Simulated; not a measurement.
CdPd (P4/mmm), the program, DFT, PBE, PAW with the program's default frozen-core files, scalar-relativistic.

Command: `dft run input.yaml --threads 1 --pin off --max-ram 3072MiB --backend cpu --events-out ev --progress --plain --runs-dir out`

```yaml
crystal:
  lattice:
    - [3.0276, 0.0, 0.0]
    - [0.0, 3.0276, 0.0]
    - [0.0, 0.0, 3.631]
  atoms:
    - { symbol: Cd, position: [0.0, 0.0, 0.0] }
    - { symbol: Pd, position: [0.5, 0.5, 0.5], spin: 23.0 }
magnetization:
  spin_polarized: true
  initial_magnetization: 23.0
  spin_locking: { lock_magnetization: hard }
kpoints:
  mp_grid: { grid: [13, 13, 11] }
scf:
  occupations: { method: fermi_dirac, width: 0.05 }
  max_iter: 50
  lower_state_search: "off"
hamiltonian:
  xc: pbe
  pseudopotentials: { kind: paw }
output:
  forces: true
  stress: true
  eigenvalues: true
```

Output:

```
Warning: output.stress: scf.convergence.dr2_threshold = 1e-7 eV (the SCF's general default) is looser than the 2e-10 eV advised for a printed stress (1e-10 eV for each atom of the cell: 2). What an SCF threshold leaves in a stress goes as its square root, and in the free energy as the threshold itself, and one threshold admits the most on a small cell: of the crystals measured, under no hybrid fun …
Engine: dft
Pseudopotentials: kind: paw
Pseudopotential: Cd, paw, valence charge 20, recommended cutoff 420 eV (normal), Cd.paw
Pseudopotential: Pd, paw, valence charge 18, recommended cutoff 420 eV (normal), Pd.paw
Functional definition: PBE
  parameter kappa = 0.804
  parameter beta = 0.06672455060314922
  exchange = pbe_x(kappa = kappa, mu = beta*pi^2/3)
  correlation = pbe_c(beta = beta)
Crystal: 2 atoms, lattice volume = 33.283 Å³
Basis set: ecut = 420 eV, 621 PW (Γ), exchange–correlation on 48×48×50 points (8 copies of the dense FFT grid, shifted against one another)
Bands: 37, of which v1, the nominal top of the filled ones, is band 19 counted from 1 (18 counted from 0)
Symmetry: 16 space group operations
Space group: P4/mmm (ITA 123), of the structure as read, at distance tolerance 3.2e-5 Å
Magnetic group: BNS 123.339 (UNI 999), of the structure as read, at distance tolerance 3.2e-5 Å
k-points: 168 of 1859
Non-local potential: Cd, projectors of the file, l = 0: 3, l = 1: 2, l = 2: 2, l = 3: 1
Non-local potential: Pd, projectors of the file, l = 0: 2, l = 1: 2, l = 2: 2, l = 3: 1
PAW form: soft (Blöchl's): semilocal exchange-correlation on the pseudo side does not see the compensation charge
PAW one-centre angular grid: Cd, 590 points (default); XC on 64 Gauss nodes
PAW one-centre angular grid: Pd, 590 points (default); XC on 64 Gauss nodes
Initial density: superposition of atomic densities (chi_scale 0.1, normalization cell)
Starting moments: Σ|m| = 23 μB on 1 of 2 sites
Initial wavefunctions: pseudopotential atomic-orbital guess
Functional: x = pbe(κ = 0.804, μ = 0.2195149727645171), c = pbe(β = 0.06672455060314922)
SCF iter   1: F=—  HF=-14988.552132 eV  |F-HF|=—  |Δ(HF+E_count)|=         —  Δρ=7.11e-1 (↑7.11e-1 ↓6.62e-1)  dr2=9.98e1  dr2_m=1.22e2  M=23.000 μB ∫|m|=23.000 μB  β_m=0.30  ethr=3.10e-3  ⟨swp⟩=7.9  Hψ=57258  notcnv=0  defer=7
preconditioner: auto → Kerker (q_TF=auto, 2.789 Å⁻¹)  [metal: Δε(μ)=0.021 eV  Ē_g=13.468 eV  σ=0.050 eV  W_gap=0.10  n_scr=14 (ndim 8)  ℏωp=21.0 eV  f_vac=0.000  D(μ)=8.23/eV (n_scr^D=162)]
spin=Collinear: Kerker preconditioning applied to the charge; magnetization (m = ρ↑ − ρ↓) channel mixes plain (no charge-response kernel on spin).
SCF iter   2: F=—  HF=-14989.588457 eV  |F-HF|=—  |Δ(HF+E_count)|=    1.04e0  Δρ=5.09e-1 (↑5.09e-1 ↓4.74e-1)  dr2=6.10e1  dr2_m=6.09e1  M=23.000 μB ∫|m|=23.000 μB  β_m=0.65  ethr=3.10e-3  ⟨swp⟩=3.5  Hψ=33896  notcnv=0  defer=830
SCF iter   3: F=—  HF=-14974.184422 eV  |F-HF|=—  |Δ(HF+E_count)|=    1.54e1  Δρ=7.83e-2 (↑3.41e-2 ↓7.83e-2)  dr2=2.21e0  dr2_m=4.30e-1  M=23.000 μB ∫|m|=23.000 μB  β_m=0.82  ethr=3.10e-3  ⟨swp⟩=7.5  Hψ=49309  notcnv=0  defer=2447
SCF iter   4: F=—  HF=-14973.484616 eV  |F-HF|=—  |Δ(HF+E_count)|=   7.00e-1  Δρ=5.77e-2 (↑9.44e-3 ↓5.77e-2)  dr2=3.67e-1  dr2_m=2.40e-1  M=23.000 μB ∫|m|=23.000 μB  β_m=0.73  ethr=3.10e-3  ⟨swp⟩=4.6  Hψ=29121  notcnv=0  defer=823
SCF iter   5: F=—  HF=-14973.489721 eV  |F-HF|=—  |Δ(HF+E_count)|=   5.11e-3  Δρ=1.77e-2 (↑4.43e-3 ↓1.77e-2)  dr2=5.48e-2  dr2_m=2.40e-2  M=23.000 μB ∫|m|=23.000 μB  β_m=0.86  ethr=9.67e-4  ⟨swp⟩=4.3  Hψ=26075  notcnv=0  defer=824
SCF iter   6: F=—  HF=-14973.524126 eV  |F-HF|=—  |Δ(HF+E_count)|=   3.44e-2  Δρ=6.78e-3 (↑6.76e-4 ↓6.78e-3)  dr2=5.57e-3  dr2_m=3.39e-3  M=23.000 μB ∫|m|=23.000 μB  β_m=0.93  ethr=1.44e-4  ⟨swp⟩=5.2  Hψ=31021  notcnv=0  defer=812
SCF iter   7: F=—  HF=-14973.531178 eV  |F-HF|=—  |Δ(HF+E_count)|=   7.05e-3  Δρ=3.00e-3 (↑3.46e-4 ↓3.00e-3)  dr2=7.91e-4  dr2_m=7.03e-4  M=23.000 μB ∫|m|=23.000 μB  β_m=0.97  ethr=1.46e-5  ⟨swp⟩=4.1  Hψ=27302  notcnv=0  defer=797
SCF iter   8: F=—  HF=-14973.533682 eV  |F-HF|=—  |Δ(HF+E_count)|=   2.50e-3  Δρ=6.88e-4 (↑1.30e-4 ↓6.88e-4)  dr2=4.17e-5  dr2_m=4.17e-5  M=23.000 μB ∫|m|=23.000 μB  β_m=0.92  ethr=2.08e-6  ⟨swp⟩=3.6  Hψ=26843  notcnv=0  defer=792
SCF iter   9: F=—  HF=-14973.534172 eV  |F-HF|=—  |Δ(HF+E_count)|=   4.90e-4  Δρ=5.35e-4 (↑6.21e-5 ↓5.35e-4)  dr2=2.42e-5  dr2_m=2.36e-5  M=23.000 μB ∫|m|=23.000 μB  β_m=0.96  ethr=1.10e-7  ⟨swp⟩=2.4  Hψ=20863  notcnv=0  defer=790
SCF iter  10: F=—  HF=-14973.534329 eV  |F-HF|=—  |Δ(HF+E_count)|=   1.57e-4  Δρ=1.90e-4 (↑1.67e-5 ↓1.90e-4)  dr2=3.11e-6  dr2_m=2.84e-6  M=23.000 μB ∫|m|=23.000 μB  β_m=0.98  ethr=6.37e-8  ⟨swp⟩=2.4  Hψ=19549  notcnv=0  defer=789
iter 11 met the thresholds in force, and the SCF goes on: an eigenvalue changes by 11.81 meV, over its tolerance of 0.50 meV (output.eigenvalues, Limitations)
SCF iter  11: F=-14973.534336 eV  HF=-14973.534336 eV  |F-HF|=1.31e-7  |Δ(HF+E_count)|=   6.42e-6  Δρ=4.60e-6 (↑2.88e-6 ↓4.60e-6)  dr2=6.82e-9  dr2_m=2.30e-9  M=23.000 μB ∫|m|=23.000 μB  β_m=0.96  ethr=2.63e-10  ⟨swp⟩=10.6  Hψ=71350  notcnv=0
iter 12 met the thresholds in force, and the SCF goes on: an eigenvalue changes by 2.33 meV, over its tolerance of 0.50 meV (output.eigenvalues, Limitations)
SCF iter  12: F=-14973.534336 eV  HF=-14973.534336 eV  |F-HF|=5.85e-9  |Δ(HF+E_count)|=   1.28e-7  Δρ=3.12e-7 (↑2.86e-7 ↓3.12e-7)  dr2=8.32e-11  dr2_m=5.93e-12  M=23.000 μB ∫|m|=23.000 μB  β_m=1.00  ethr=1.79e-11  ⟨swp⟩=2.5  Hψ=38225  notcnv=0
Mixer restart at iter 12: flushing history
SCF iter  13: F=-14973.534336 eV  HF=-14973.534336 eV  |F-HF|=4.91e-11  |Δ(HF+E_count)|=   5.92e-9  Δρ=1.14e-6 (↑1.73e-7 ↓1.14e-6)  dr2=1.27e-10  dr2_m=9.85e-11  M=23.000 μB ∫|m|=23.000 μB  ethr=1.00e-12  ⟨swp⟩=1.6  Hψ=30997  notcnv=0
Error: refused after 13 iterations: one_centre_occupation = 2.09e0 (threshold 2.00e0); read on the Cd atom at site 0 (counted from 0), in its partial waves of l = 1. The loop had accepted its state. The figure is how many electrons the atom's PAW partial-wave expansion lays in one spin orbital inside its sphere. Of a state that the partial waves describe, at an atom whose sphere does not reach far …
```

Q: What is wrong with this input?

A: The held moment exceeds what the valence shells can carry, so semicore states are emptied in one spin channel; any energy it gives is meaningless.

The run behind this (2 atoms in its input) lasted 44 s of wall time on one thread of Arm Neoverse V1, with a peak memory of 0.48 GiB. The host was shared with other jobs. The program was a development build.
